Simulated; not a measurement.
RbErO₂:
```
RbErO2
1.0
    1.72825     0.99781     6.49037
   -1.72825     0.99781     6.49037
    0.00000    -1.99561     6.49037
O Er Rb
2 1 1
Direct
  0.22492   0.22492   0.22492
  0.77508   0.77508   0.77508
  0.50000   0.50000   0.50000
  0.00000   0.00000   0.00000
```
Starting moments (μB, in the order of the atoms O O Er Rb): 0.0 0.0 2.9 0.0.

Relaxed with r²SCAN.

Task: Which orbitals make up the states near the band edges at the r²SCAN level (PAW)?

Result: Top 1 eV of the valence band: Er 4f 63 %, O 2p 34 %. Bottom 1 eV of the conduction band: Er 4f 92 %. Projections are on Löwdin-orthogonalised atomic valence shells; empty p or d shells of many metals are not among them.

Task: Tabulate the density of states.

Result: States/eV per cell of 4 atoms, in 0.25 eV bins, energy from the valence-band maximum.

```tsv
E (eV)	total	Er 4f	O 2p	Er 5d
-7.90	0.00	0.00	0.00	0.00
-7.65	0.00	0.00	0.00	0.00
-7.40	0.00	0.00	0.00	0.00
-7.15	0.00	0.00	0.00	0.00
-6.90	0.00	0.00	0.00	0.00
-6.65	0.00	0.00	0.00	0.00
-6.40	0.00	0.00	0.00	0.00
-6.15	0.00	0.00	0.00	0.00
-5.90	0.00	0.00	0.00	0.00
-5.65	0.00	0.00	0.00	0.00
-5.40	0.00	0.00	0.00	0.00
-5.15	0.00	0.00	0.00	0.00
-4.90	0.00	0.00	0.00	0.00
-4.65	0.00	0.00	0.00	0.00
-4.40	0.00	0.00	0.00	0.00
-4.15	0.00	0.00	0.00	0.00
-3.90	0.00	0.00	0.00	0.00
-3.65	4.16	3.57	0.41	0.10
-3.40	9.57	7.94	1.13	0.33
-3.15	4.49	0.58	2.89	0.66
-2.90	2.30	0.15	1.63	0.32
-2.65	5.85	0.84	3.88	0.87
-2.40	11.26	4.13	5.78	1.05
-2.15	10.85	7.04	3.10	0.46
-1.90	9.95	3.90	5.24	0.50
-1.65	4.60	0.75	3.33	0.28
-1.40	4.54	1.14	3.11	0.11
-1.15	3.13	0.61	2.31	0.07
-0.90	14.05	9.59	4.10	0.11
-0.65	3.64	1.96	1.52	0.06
-0.40	2.71	1.49	1.11	0.05
-0.15	0.89	0.42	0.44	0.01
0.10	0.01	0.00	0.00	0.00
0.35	0.00	0.00	0.00	0.00
0.60	0.00	0.00	0.00	0.00
0.85	0.00	0.00	0.00	0.00
1.10	0.00	0.00	0.00	0.00
1.35	0.00	0.00	0.00	0.00
1.60	0.00	0.00	0.00	0.00
1.85	0.00	0.00	0.00	0.00
2.10	0.00	0.00	0.00	0.00
2.35	0.00	0.00	0.00	0.00
2.60	0.00	0.00	0.00	0.00
2.85	8.35	8.22	0.07	0.04
3.10	3.65	3.35	0.21	0.01
3.35	0.06	0.00	0.00	0.03
3.60	0.33	0.00	0.02	0.16
3.85	0.58	0.00	0.03	0.24
4.10	0.84	0.01	0.05	0.33
4.35	1.21	0.01	0.09	0.42
4.60	1.79	0.01	0.13	0.63
4.85	1.76	0.01	0.13	0.70
5.10	1.38	0.00	0.12	0.67
5.35	1.62	0.00	0.13	0.66
5.60	1.85	0.00	0.17	0.73
5.85	2.10	0.00	0.27	1.01
6.10	2.98	0.00	0.44	1.66
6.35	2.87	0.00	0.37	1.62
6.60	2.53	0.00	0.27	1.32
6.85	3.15	0.00	0.25	1.46
7.10	2.72	0.00	0.20	1.25
7.35	3.54	0.00	0.24	1.52
7.60	3.28	0.00	0.22	1.33
```

Space group R-3m. The workflow started from an entry of the Crystallography Open Database (COD). Whether it is the stable phase at ambient conditions was not checked. Symmetry was held in the r²SCAN relaxation; whether a distortion lowers the energy is not shown. The final state is ferromagnetic, the only order run, not a proven ground state. The cell computed holds one magnetic atom, so no antiferromagnetic order was within reach. The 4f shell is in the valence, and the state reached may lie above the lowest one. Other orbital occupations within this spin state were not tried. No Hubbard U is applied. Spin–orbit coupling is left out wherever it is not named.

Potentials: the later of the program's two PAW sets.
